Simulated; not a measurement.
A distorted cell of Mg2Si (antifluorite type, space group Fm-3m):

```
CELL_PARAMETERS angstrom
      0.00000     6.36442     6.36442
      3.18221     0.00000     3.18221
      3.18221     3.18221     0.00000
ATOMIC_POSITIONS crystal
  Si 0.00000 0.00000 0.00000
  Si 0.50000 0.00000 0.00000
  Mg 0.12500 0.25000 0.25000
  Mg 0.62500 0.25000 0.25000
  Mg 0.39228 0.71543 0.71543
  Mg 0.87500 0.75000 0.75000
```

All values below come from PBE (plane waves to 420 eV, PAW, scalar-relativistic). k mesh 7×7×7 (Γ-centred), Fermi-Dirac smearing 0.05 eV. Energies are smeared free energies. Stress and pressure are positive under compression. As the smearing reaches across the gap at some points, energies and forces of such displacements shift with the k mesh and the smearing. Mg2Si was relaxed with its symmetry unable to fall. The PAW data are the program's earlier set.

**Question.** Predict the force on every atom, in eV/Å.

**Answer.** 
| atom | Fx | Fy | Fz |
|---|---|---|---|
| Si1 | -0.111 | 0.078 | 0.078 |
| Si2 | -0.415 | -0.083 | -0.083 |
| Mg3 | -0.058 | -0.034 | -0.034 |
| Mg4 | -0.339 | 0.034 | 0.034 |
| Mg5 | 0.964 | -0.046 | -0.046 |
| Mg6 | -0.041 | 0.051 | 0.051 |

**Question.** What is the stress tensor (GPa)?

**Answer.** 
```
    0.5      0.0      0.0
    0.0      0.2     -0.5
    0.0     -0.5      0.2
```
The pressure, a third of the trace, is 0.3 GPa.

**Question.** In it atom 5 sits (-0.220, 0.000, 0.000) Å away from its relaxed site. What is its energy relative to the relaxed cell?

**Answer.** 105 meV/cell.

(A displaced cell: forces are minus the slopes of the energy, force constants its curvatures, and phonons follow from these.)
